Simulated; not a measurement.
A starting guess for Br:

```xyz
1
Lattice="-1.8758 1.8758 1.8758 1.8758 -1.8758 1.8758 1.8758 1.8758 -1.8758" Properties=species:S:1:pos:R:3 pbc="T T T"
Br     0.0000     0.0000     0.0000
```

**Question.** What pressure does PBE (plane waves, PAW) find here?

**Answer.** 0.5 GPa.

**Question.** Cell and atoms are relaxed under the start's symmetry. What changes?

**Answer.** The volume grows by 1.7 % and the energy changes by -1 meV/atom; space group Im-3m. Structure at the end of this first relaxation, on a coarse k-mesh:
```xyz
1
Lattice="-1.8866 1.8866 1.8866 1.8866 -1.8866 1.8866 1.8866 1.8866 -1.8866" Properties=species:S:1:pos:R:3 pbc="T T T"
Br     0.0000     0.0000     0.0000
```

The cell is a constructed one: a structure type filled with these elements; neither database checked (COD, Materials Project) lists it. It is not the usual solid phase (space group No. 64). The cell was relaxed with PBE under the symmetry of its start; its stability against distortions is not shown here. The substance is a gas or liquid at ambient conditions.

Potentials: the later of the program's two PAW sets.
